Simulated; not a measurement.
MoSe₂:
Space group P6₃/mmc (No. 194); a = b = 3.3205 Å, c = 15.1507 Å, α = β = 90.00°, γ = 120.00°

```tsv
atom	site	symmetry	x	y	z
Mo	2c	-6m2	0.3333	0.6667	0.2500
Se	4f	3m.	0.6667	0.3333	0.1398
```

Relaxed at zero pressure with DFT-PBE with PAW potentials.

Problem. The volume is raised by 6 % and shape and atoms relax at that volume. What pressure results, and how do the axes share the change?

Solution. -0.1 GPa; a 0.0 %, b 0.0 %, c 5.9 %; the energy rises by 0 meV/atom.

Problem. Give the new structure.

Solution. 
Space group P6₃/mmc (No. 194); a = b = 3.3216 Å, c = 16.0498 Å, α = β = 90.00°, γ = 120.00°

```tsv
atom	site	symmetry	x	y	z
Mo	2c	-6m2	0.3333	0.6667	0.2500
Se	4f	3m.	0.6667	0.3333	0.1460
```

The phase is kept; no other phase was compared at this pressure.

Space group P6_3/mmc. The PBE relaxation kept the symmetry of its start. The run is not spin-polarised. The volume lies over 15 % above that of the usual cell of this phase: another minimum, or an error of the functional. A crystal of weakly bound layers computed without a dispersion correction: the cell and the soft elastic constants depend strongly on that.

Potentials: the later of the program's two PAW sets.
